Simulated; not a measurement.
Simulated powder pattern, Ag Kα, λ = 0.560885 Å (kinematic, ideal powder, no thermal factors, no anomalous dispersion; the 30 strongest lines at most, above 1 %, up to 2θ = 30°):

```json
[
 {"2θ (°)": "8.37", "d (Å)": "3.841", "I/Imax (%)": "100"},
 {"2θ (°)": "15.30", "d (Å)": "2.107", "I/Imax (%)": "34"},
 {"2θ (°)": "16.79", "d (Å)": "1.921", "I/Imax (%)": "26"},
 {"2θ (°)": "22.27", "d (Å)": "1.452", "I/Imax (%)": "2.0"},
 {"2θ (°)": "25.30", "d (Å)": "1.280", "I/Imax (%)": "3.5"},
 {"2θ (°)": "25.73", "d (Å)": "1.260", "I/Imax (%)": "4.5"},
 {"2θ (°)": "25.76", "d (Å)": "1.258", "I/Imax (%)": "16"},
 {"2θ (°)": "27.10", "d (Å)": "1.197", "I/Imax (%)": "3.0"},
 {"2θ (°)": "28.44", "d (Å)": "1.141", "I/Imax (%)": "14"}
]
```

The pattern belongs to a structure relaxed with the unnamed program at the PBEsol level (PAW).

Task: Pick the material that matches.
A) AlCr2C, P6_3/mmc (Al on 2d, Cr on 4f, C on 2a)
B) WC, P-6m2 (W on 1a, C on 1f)
C) C, P6_3/mmc (C on 6h)
D) SiBCN, P3m1 (B on 1b, Si on 1c, C on 1b, N on 1c)

Result: C, C, P6_3/mmc (C on 6h)

Task: Give the lattice parameters.

Result: a = 4.436 Å, c = 2.519 Å.

The start of the workflow was typed in or built on a structure type. Its sites differ from those of the usual phase in this space group: another stacking or structure type. Symmetry was held in the PBEsol relaxation; phonons on a q-mesh show no instability.

Potentials: the earlier of the program's two PAW sets. The files were generated under PBE; for other functionals the program regenerates the frozen cores, and for LDA and PBEsol the local potential too.
